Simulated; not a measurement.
## Data sheet: TlI (DFT)

TlI:
```xyz
2
Lattice="4.0629 0.0000 0.0000 0.0000 4.0629 0.0000 0.0000 0.0000 4.0629" Properties=species:S:1:pos:R:3 pbc="T T T"
Tl     0.0000     0.0000     0.0000
I      2.0314     2.0314     2.0314
```

Space group Pm-3m (No. 221), CsCl type; conventional cell a = b = c = 4.063 Å, α = β = γ = 90.00°.

Method: DFT-LDA with PAW potentials. Geometry: relaxed at this level of theory. Other levels are named where they apply.

Cell and energy:

```yaml
volume_per_atom: 33.53 Å³
density: 8.20 g/cm³
Formation energy from the elements (no fitted shifts): -0.54 eV/atom
```

Electronic structure:

```yaml
band_gap: 1.09 eV (indirect)
valence_band_maximum: on the Γ–R line, 35 % of the way from Γ
conduction_band_minimum: at R
smallest_direct_gap_on_the_standard_path: 1.60 eV
hole_effective_mass: 0.20, 1.3, 1.3 mₑ (principal values)
```

Mechanics:

```yaml
Bulk modulus (Birch–Murnaghan fit): 28.2 GPa
Pressure derivative B′: 5.1
```

The first step of the workflow began from a Materials Project structure, measured or hypothetical; the Crystallography Open Database files this formula in space group No. 221, but the cells were not matched. Whether it is the stable phase at ambient conditions was not checked. Symmetry was held in the LDA relaxation; its stability against distortions is not shown here. The references are the lowest solids computed at this level, not always the standard phases. Spin–orbit coupling is left out wherever it is not named.

Potentials: the later of the program's two PAW sets.
